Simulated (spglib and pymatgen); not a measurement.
An unreduced description of a crystal follows.

```yaml
crystal:
  lattice:
    - [0.00000, 0.00000, 11.32003]
    - [8.03636, 0.00000, -11.32003]
    - [-8.03636, 8.03636, 0.00000]
  atoms:
    - { symbol: P, position: [0.22702, 0.10457, 0.86384] }
    - { symbol: P, position: [0.21046, 0.08801, 0.35556] }
    - { symbol: P, position: [0.72702, 0.10457, 0.36384] }
    - { symbol: P, position: [0.46487, 0.59629, 0.10970] }
    - { symbol: P, position: [0.96448, 0.09629, 0.60970] }
    - { symbol: P, position: [0.47300, 0.09629, 0.10970] }
    - { symbol: P, position: [0.97300, 0.09629, 0.10970] }
    - { symbol: P, position: [0.97261, 0.59629, 0.10970] }
    - { symbol: P, position: [0.47261, 0.59629, 0.60970] }
    - { symbol: P, position: [0.21874, 0.59629, 0.85556] }
    - { symbol: P, position: [0.46448, 0.09629, 0.60970] }
    - { symbol: P, position: [0.71874, 0.59629, 0.86384] }
    - { symbol: P, position: [0.21874, 0.59629, 0.36384] }
    - { symbol: P, position: [0.96487, 0.59629, 0.60970] }
    - { symbol: P, position: [0.71046, 0.08801, 0.85556] }
    - { symbol: P, position: [0.71874, 0.59629, 0.35556] }
    - { symbol: Zn, position: [0.11635, 0.87887, 0.10970] }
    - { symbol: Zn, position: [0.31793, 0.84303, 0.85644] }
    - { symbol: Zn, position: [0.10770, 0.37878, 0.89219] }
    - { symbol: Zn, position: [0.32113, 0.31371, 0.82712] }
    - { symbol: Zn, position: [0.82113, 0.31371, 0.60970] }
    - { symbol: Zn, position: [0.11303, 0.84303, 0.35644] }
    - { symbol: Zn, position: [0.11955, 0.34955, 0.60970] }
    - { symbol: Zn, position: [0.82978, 0.81380, 0.82721] }
    - { symbol: Zn, position: [0.89476, 0.37878, 0.10970] }
    - { symbol: Zn, position: [0.32978, 0.81380, 0.10970] }
    - { symbol: Zn, position: [0.05119, 0.31371, 0.32712] }
    - { symbol: Zn, position: [0.61635, 0.87887, 0.89228] }
    - { symbol: Zn, position: [0.61303, 0.84303, 0.60970] }
    - { symbol: Zn, position: [0.38629, 0.87887, 0.60970] }
    - { symbol: Zn, position: [0.39476, 0.37878, 0.39219] }
    - { symbol: Zn, position: [0.60770, 0.37878, 0.60970] }
    - { symbol: Zn, position: [0.61955, 0.34955, 0.86296] }
    - { symbol: Zn, position: [0.32445, 0.34955, 0.10970] }
    - { symbol: Zn, position: [0.88629, 0.87887, 0.39228] }
    - { symbol: Zn, position: [0.82445, 0.34955, 0.36296] }
    - { symbol: Zn, position: [0.55119, 0.31371, 0.10970] }
    - { symbol: Zn, position: [0.04272, 0.81380, 0.60970] }
    - { symbol: Zn, position: [0.81793, 0.84303, 0.10970] }
    - { symbol: Zn, position: [0.54272, 0.81380, 0.32721] }
```

### Question
What is the symmetry of this crystal? Give space group, standard cell and sites.

### Answer
Tetragonal, point group 4/mmm, Pearson symbol tP40; the primitive cell holds 40 atoms. Sites, in one of the equivalent choices of origin:

Space group P4₂/nmc, origin choice 1 (No. 137); a = b = 8.0364 Å, c = 11.3200 Å, α = β = γ = 90.00°

```csv
atom,site,symmetry,x,y,z
Zn,8g,.m.,0.2175,0.0000,0.1065
Zn,8g,.m.,0.2826,0.0000,0.3850
Zn,8g,.m.,0.0000,0.2467,0.3525
P,4c,2mm.,0.0000,0.0000,0.2461
P,4d,2mm.,0.5000,0.0000,0.2457
P,8f,..2,0.2541,0.2541,0.0000
```

Structure: Materials Project mp-2071, relaxed with DFT. By spglib and pymatgen, symprec 0.01 Å.
